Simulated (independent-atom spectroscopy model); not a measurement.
Mn₄Fe₈Si₃Ge: ion backscattering

Material: Mn₄Fe₈Si₃Ge, density 7.711 g/cm³ (from a DFT-relaxed cell). Calculated for a thin film: kinematic factor at the mean atomic weight, Rutherford cross section in the laboratory frame with L'Ecuyer screening, area = atoms × cross section. Energy loss, isotope splitting and nuclear resonances are left out, resolution is ideal, and atoms about as light as the ion give no peak.

Conditions: 2.3 MeV ⁴He ions, scattering angle 165°.

| energy (keV) | assignment | relative intensity | kinematic factor | cross section (b/sr) |
| --- | --- | --- | --- | --- |
| 1308 | Si | 10.6 | 0.5688 | 0.191 |
| 1726 | Mn | 46.2 | 0.7505 | 0.625 |
| 1734 | Fe | 100.0 | 0.7540 | 0.676 |
| 1852 | Ge | 19.0 | 0.8050 | 1.03 |

Problem. How do the shares of the listed intensity compare with the atomic fractions?

Solution. Fe: 56.9 % of the intensity, 50.0 % of the atoms; Mn: 26.3 % of the intensity, 25.0 % of the atoms; Ge: 10.8 % of the intensity, 6.2 % of the atoms; Si: 6.0 % of the intensity, 18.8 % of the atoms. The Rutherford cross section grows roughly as Z².
